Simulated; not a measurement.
Consider the following.

GaP:
```cif
data_GaP
_chemical_formula_sum 'Ga1 P1'
_space_group_name_H-M_alt 'P 1'
_space_group_IT_number 1
_cell_length_a 3.85488
_cell_length_b 3.85488
_cell_length_c 3.85488
_cell_angle_alpha 60.000
_cell_angle_beta 60.000
_cell_angle_gamma 60.000
loop_
_space_group_symop_operation_xyz
  'x, y, z'
loop_
_atom_site_label
_atom_site_type_symbol
_atom_site_fract_x
_atom_site_fract_y
_atom_site_fract_z
_atom_site_occupancy
Ga1 Ga 0.00000 0.00000 0.00000 1
P1 P 0.75000 0.75000 0.75000 1
```

This is the r²SCAN-relaxed structure.

Q: All from the unnamed program at the r²SCAN level (PAW), unless another level is named. Give the electronic dielectric constant ε∞ (DFPT).

A: 9.35.

Q: Predict the static dielectric constant ε0 (ions relaxed, cell fixed).

A: 11.4.

Q: What about the Bader charges?

A: Ga +0.92, P -0.92 e.

Q: Give the largest static χ(2) component.

A: 83 pm/V.

Q: What about the Born charges (a third of the trace)?

A: Ga +2.15, P -2.15 e.

Space group F-43m (zinc blende). The r²SCAN relaxation kept the symmetry of its start; phonons on a q-mesh show no instability. Scalar-relativistic: spin–orbit coupling is off unless named, which matters more the heavier the elements.

Potentials: the earlier of the program's two PAW sets. The files were generated under PBE; for other functionals the program regenerates the frozen cores, and for LDA and PBEsol the local potential too.
